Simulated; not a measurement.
```cif
data_Pt
_chemical_formula_sum 'Pt1'
_space_group_name_H-M_alt 'P 1'
_space_group_IT_number 1
_cell_length_a 2.58717
_cell_length_b 2.58717
_cell_length_c 2.58717
_cell_angle_alpha 90.000
_cell_angle_beta 90.000
_cell_angle_gamma 90.000
loop_
_space_group_symop_operation_xyz
  'x, y, z'
loop_
_atom_site_label
_atom_site_type_symbol
_atom_site_fract_x
_atom_site_fract_y
_atom_site_fract_z
_atom_site_occupancy
Pt1 Pt 0.00000 0.00000 0.00000 1
```

Q: Reduce this cell to its standard setting and name the space group.

A: Cubic, point group m-3m, Pearson symbol cP1, simple cubic structure; the primitive cell holds 1 atom. Sites, in one of the equivalent choices of origin:

Space group Pm-3m (No. 221); a = 2.5872 Å, b = 2.5872 Å, c = 2.5872 Å, α = 90.00°, β = 90.00°, γ = 90.00°

| atom | site | symmetry | x | y | z |
|---|---|---|---|---|---|
| Pt | 1a | m-3m | 0.0000 | 0.0000 | 0.0000 |

The structure was relaxed: PBEsol, not spin-polarised, no dispersion term. These elements were put into this structure type; it need not be a real phase. Worked out with spglib and pymatgen to 0.01 Å.
